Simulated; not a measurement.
Input file for the program:

Input:
```yaml
crystal:
  lattice:
    - [6.5406315565, 0.0, 0.0]
    - [0.0, 3.4130191635, 0.0]
    - [0.0, 0.0, 5.6815952678]
  atoms:
    - { symbol: B, position: [0.1610430966, 0.25, 0.4015038527] }
    - { symbol: B, position: [0.3389569034, 0.75, 0.9015038527] }
    - { symbol: B, position: [0.8389569034, 0.75, 0.5984961473] }
    - { symbol: B, position: [0.6610430966, 0.25, 0.0984961473] }
    - { symbol: As, position: [0.8355616064, 0.25, 0.3916264501] }
    - { symbol: As, position: [0.6644383936, 0.75, 0.8916264501] }
    - { symbol: As, position: [0.1644383936, 0.75, 0.6083735499] }
    - { symbol: As, position: [0.3355616064, 0.25, 0.1083735499] }
kpoints:
  mp_grid: { grid: [5, 8, 5] }
basis: { xc_grid: 2 }
hamiltonian:
  xc: pbe
  dispersion: d3bj
  pseudopotentials: { kind: paw }
scf:
  occupations: { method: gaussian, width: 0.01 }
relax:
  f_tol: 0.01
  max_steps: 60
  cell: { stress_tol: 0.015 }
output: { eigenvalues: true }
```

Output (shortened):

```
Pseudopotential: B, paw, valence charge 3
Pseudopotential: As, paw, valence charge 15
Functional definition: PBE
Crystal: 8 atoms, lattice volume = 126.832 Å³
Basis set: ecut = 420 eV, 2493 PW (Γ), exchange–correlation on 90×48×80 points (8 copies of the dense FFT grid, shifted against one another)
Bands: 44, of which v1, the nominal top of the filled ones, is band 36 counted from 1 (35 counted from 0)
Symmetry: 8 space group operations
Space group: Pnma (ITA 62), of the structure as read, at distance tolerance 5.0e-5 Å
k-points: 45 of 200
SCF iter   1: F=—  HF=-20048.643677 eV  |F-HF|=—  |Δ(HF+E_count)|=         —  Δρ=2.95e-3  dr2=1.49e-2  ethr=1.77e-3  ⟨swp⟩=6.2  Hψ=7723  notcnv=0
preconditioner: auto → Resta (q_TF=auto, 2.483 Å⁻¹)
SCF iter   2: F=—  HF=-20048.642804 eV  |F-HF|=—  |Δ(HF+E_count)|=   8.73e-4  Δρ=1.75e-3  dr2=5.88e-3  ethr=2.07e-5  ⟨swp⟩=2.0  Hψ=2581  notcnv=0  defer=133
SCF iter   3: F=—  HF=-20048.644194 eV  |F-HF|=—  |Δ(HF+E_count)|=   1.39e-3  Δρ=3.88e-4  dr2=3.88e-4  ethr=8.16e-6  ⟨swp⟩=2.0  Hψ=2731  notcnv=0  defer=133
SCF iter   4: F=—  HF=-20048.644565 eV  |F-HF|=—  |Δ(HF+E_count)|=   3.71e-4  Δρ=1.56e-4  dr2=3.90e-5  ethr=5.39e-7  ⟨swp⟩=3.0  Hψ=3692  notcnv=0  defer=133
SCF iter   5: F=—  HF=-20048.644648 eV  |F-HF|=—  |Δ(HF+E_count)|=   8.38e-5  Δρ=7.28e-5  dr2=9.05e-6  ethr=5.42e-8  ⟨swp⟩=2.0  Hψ=3494  notcnv=0  defer=133
SCF iter   6: F=—  HF=-20048.644664 eV  |F-HF|=—  |Δ(HF+E_count)|=   1.53e-5  Δρ=2.05e-5  dr2=4.74e-7  ethr=1.26e-8  ⟨swp⟩=2.0  Hψ=3467  notcnv=0  defer=133
SCF iter   7: F=-20048.644665 eV  HF=-20048.644665 eV  |F-HF|=3.57e-9  |Δ(HF+E_count)|=   1.44e-6  Δρ=3.43e-6  dr2=1.49e-8  ethr=1.39e-10  ⟨swp⟩=9.8  Hψ=9068  notcnv=0
SCF 1 converged in 7 iterations: F = -20048.644665 eV  dr2 = 1.49e-8
relax step   1: F+E_penalty+E_count = -20048.64466515 eV  Δ(F+E_penalty+E_count) = +0.000e0 eV  max|allowed force component| = 3.067e-3 eV/Å  Δτ_max = 0.0000 Å  P = +0.003 GPa  Ω = 126.832 Å³  (7 SCF iters, dr2 threshold 1.00e-7 eV, accepted)
Crystal: 8 atoms, lattice volume = 126.831 Å³
iter 1 solved again at ethr=6.02e-10 eV; its pass at ethr=3.10e-3 eV (dr2=4.33e-7 eV) is discarded
SCF iter   1: F=—  HF=-20048.644658 eV  |F-HF|=—  |Δ(HF+E_count)|=         —  Δρ=2.40e-5  dr2=5.49e-7  ethr=6.02e-10  ⟨swp⟩=3.0  Hψ=9014  notcnv=0
preconditioner: auto → Resta (q_TF=auto, 2.483 Å⁻¹)
SCF iter   2: F=—  HF=-20048.644668 eV  |F-HF|=—  |Δ(HF+E_count)|=   1.06e-5  Δρ=1.32e-5  dr2=1.56e-7  ethr=6.02e-10  ⟨swp⟩=2.6  Hψ=3001  notcnv=0
SCF iter   3: F=—  HF=-20048.644668 eV  |F-HF|=—  |Δ(HF+E_count)|=   1.08e-8  Δρ=2.75e-6  dr2=9.26e-9  ethr=2.16e-10  ⟨swp⟩=2.5  Hψ=3209  notcnv=0
SCF iter   4: F=-20048.644668 eV  HF=-20048.644668 eV  |F-HF|=1.84e-9  |Δ(HF+E_count)|=  3.82e-10  Δρ=9.42e-7  dr2=1.19e-9  ethr=1.67e-12  ⟨swp⟩=4.9  Hψ=7178  notcnv=0
SCF 2 converged in 4 iterations: F = -20048.644668 eV  dr2 = 1.19e-9
relax step   2: F+E_penalty+E_count = -20048.64466840 eV  Δ(F+E_penalty+E_count) = -3.253e-6 eV  max|allowed force component| = 1.593e-3 eV/Å  Δτ_max = 0.0002 Å  P = +0.001 GPa  Ω = 126.831 Å³  energy of the carried Pulay correction = +4.822e-7 eV  (4 SCF …
Crystal: 8 atoms, lattice volume = 126.831 Å³
iter 1 solved again at ethr=2.69e-8 eV; its pass at ethr=3.10e-3 eV (dr2=1.94e-5 eV) is discarded
SCF iter   1: F=—  HF=-20048.644661 eV  |F-HF|=—  |Δ(HF+E_count)|=         —  Δρ=1.04e-6  dr2=1.14e-9  ethr=2.69e-8  ⟨swp⟩=3.4  Hψ=12702  notcnv=0
preconditioner: auto → Resta (q_TF=auto, 2.483 Å⁻¹)
SCF iter   2: F=—  HF=-20048.644671 eV  |F-HF|=—  |Δ(HF+E_count)|=   1.01e-5  Δρ=6.59e-7  dr2=6.16e-10  ethr=1.58e-12  ⟨swp⟩=3.0  Hψ=4346  notcnv=0
SCF iter   3: F=—  HF=-20048.644671 eV  |F-HF|=—  |Δ(HF+E_count)|=   1.03e-9  Δρ=2.12e-7  dr2=6.38e-11  ethr=1.00e-12  ⟨swp⟩=2.0  Hψ=2684  notcnv=0
SCF iter   4: F=—  HF=-20048.644671 eV  |F-HF|=—  |Δ(HF+E_count)|=  1.53e-10  Δρ=1.00e-7  dr2=7.71e-12  ethr=1.00e-12  ⟨swp⟩=2.0  Hψ=2131  notcnv=0
SCF iter   5: F=-20048.644671 eV  HF=-20048.644671 eV  |F-HF|=3.64e-12  |Δ(HF+E_count)|=  1.09e-11  Δρ=2.86e-8  dr2=1.31e-12  ethr=1.00e-12  ⟨swp⟩=5.1  Hψ=7711  notcnv=0
SCF 3 converged in 5 iterations: F = -20048.644671 eV  dr2 = 1.31e-12
relax step   3: F+E_penalty+E_count = -20048.64467116 eV  Δ(F+E_penalty+E_count) = -2.760e-6 eV  max|allowed force component| = 1.591e-3 eV/Å  Δτ_max = 0.0000 Å  P = +0.001 GPa  Ω = 126.831 Å³  stress off target by 8.83e-3 GPa  SCF on the basis re-selected at …
basis re-selected at this cell: Δ(F+E_penalty+E_count) = -2.760e-6 eV, ΔP =  0.000 GPa vs the last step
the relaxation is at rest under the 8 symmetry operations that the run kept from its start: a minimum is not shown …
SCF converged after 5 iterations
Stability not checked: this state was not tested for a lower state beside it, because too few of the mixer's solves of this state at the end of the SCF gave a …
Free energy (F): -20048.644671 eV
Harris-Foulkes:  -20048.644671 eV  (|F-HF|=3.64e-12)
Internal energy: -20048.644671 eV  (E = F + TS)
E sigma→0 (E₀):  -20048.644671 eV
Fermi energy:    9.468208 eV
--- Per-component energies (eV) ---
  E_band       = -989.289791
  E_kinetic    = 606.223410
  E_local      = -7947.606090  (includes V_loc(G=0)·N_el)
  E_nonlocal   = -2630.878167
  E_hartree    = 4271.515227
  E_xc         = -444.380852
  E_vxc        = -468.663039  (∫ρ·V_xc dr)
  E_paw        = -7660.651267  (= ΣΔE_a)
  E_vpaw       = 908.603544  (= ΣTr[D̂ρ^β])
  E_aug_tail   = 0.000023  (compensation charges beyond the density's cutoff)
  E_ewald      = -6240.659817
  E_disp       = -2.207138  (pairwise vdW)
  E_smearing   =  0.000000  (= −TS)
  E_closure    =  0.000000  (closes the sum)
  Σ components = -20048.644671   (vs F -20048.644671, Δ=0.00e0)
  [band-id]    e_kinetic+e_local+e_nonlocal+2·e_hartree+e_vxc+e_vpaw+e_augmentation_tail = -989.289864   (vs E_band -989.289791, Δ=-7.28e-5)
--- Forces (eV/Å), atoms counted from 1 ---
  atom   1  B     -0.00076172     0.00000000     0.00049347
  atom   2  B      0.00076172     0.00000000     0.00049347
  atom   3  B      0.00076172     0.00000000    -0.00049347
  atom   4  B     -0.00076172     0.00000000    -0.00049347
  atom   5  As     0.00138288     0.00000000     0.00159139
  atom   6  As    -0.00138288     0.00000000     0.00159139
  atom   7  As    -0.00138288     0.00000000    -0.00159139
  atom   8  As     0.00138288     0.00000000    -0.00159139
  max |Σ_I F_I| component: 4.34e-19 eV/Å
--- Stress (GPa, compression-positive) ---
       -0.008082       0.000000       0.000000
        0.000000       0.003680       0.000000
        0.000000       0.000000       0.008832
  P = ⅓ Tr σ = 0.0015 GPa (0.015 kbar)
--- Band table (eV; the first three rows and the last of 45) ---
  k-point 0: bands = ["-26.7934", "-26.7908", "-26.7835", "-26.7816", "-26.7802", "-26.7776", "-26.7769", "-26.7769", "-26.7753", "-26.7739", "-26.7739", "-26.7698", "-26.7689", "-26.7649", "-26.7628", "-26.7616", "-26.7576", "-26.7571", "-26.7543", …
  k-point 1: bands = ["-26.7933", "-26.7912", "-26.7834", "-26.7819", "-26.7799", "-26.7776", "-26.7773", "-26.7772", "-26.7749", "-26.7738", "-26.7732", "-26.7694", "-26.7692", "-26.7655", "-26.7627", "-26.7617", "-26.7575", "-26.7570", "-26.7542", …
  k-point 2: bands = ["-26.7928", "-26.7920", "-26.7829", "-26.7824", "-26.7792", "-26.7782", "-26.7777", "-26.7775", "-26.7742", "-26.7738", "-26.7715", "-26.7700", "-26.7684", "-26.7670", "-26.7625", "-26.7621", "-26.7571", "-26.7570", "-26.7539", …
  k-point 44: bands = ["-26.7856", "-26.7856", "-26.7852", "-26.7852", "-26.7788", "-26.7788", "-26.7780", "-26.7780", "-26.7711", "-26.7711", "-26.7707", "-26.7707", "-26.7634", "-26.7634", "-26.7633", "-26.7633", "-26.7546", "-26.7546", "-26.7539", …
--- Relaxed structure (2 steps of the walk, 2 accepted, 1 SCFs on fresh bases) ---
  F+E_penalty+E_count = -20048.64467116 eV   max|allowed force component| = 1.591e-3 eV/Å   (the final SCF, on the basis selected at the relaxed cell)
  cell:  # Å, volume = 126.8311 Å³
    - [6.539803514288709, 0.0, 0.0]
    - [0.0, 3.4130473264248424, 0.0]
    - [0.0, 0.0, 5.682228877697359]
  atoms:
    - { symbol: B, position: [0.16103108812765368, 0.25, 0.40152356133664796] }
    - { symbol: B, position: [0.3389689118723463, 0.75, 0.9015235613366479] }
    - { symbol: B, position: [0.8389689118723461, 0.75, 0.598476438663352] }
    - { symbol: B, position: [0.6610310881276538, 0.25, 0.09847643866335203] }
    - { symbol: As, position: [0.8355278679602585, 0.25, 0.39163318891114] }
    - { symbol: As, position: [0.6644721320397415, 0.75, 0.89163318891114] }
    - { symbol: As, position: [0.16447213203974156, 0.75, 0.60836681108886] }
    - { symbol: As, position: [0.3355278679602584, 0.25, 0.10836681108886] }
```

Cost: about 25 core-seconds (a rough figure) on shared cores.

The start of the workflow was typed in or built on a structure type; neither database checked (COD, Materials Project) lists it. It is not the phase usual at ambient conditions (space group No. 216). The PBE+D3(BJ) relaxation kept the symmetry of its start; whether a distortion lowers the energy is not shown. Its formation energy is positive at this level, so the cell may be metastable or incomplete. Scalar-relativistic: spin–orbit coupling is off unless named, which matters more the heavier the elements.

Potentials: the later of the program's two PAW sets.

The program is a plane-wave DFT code.
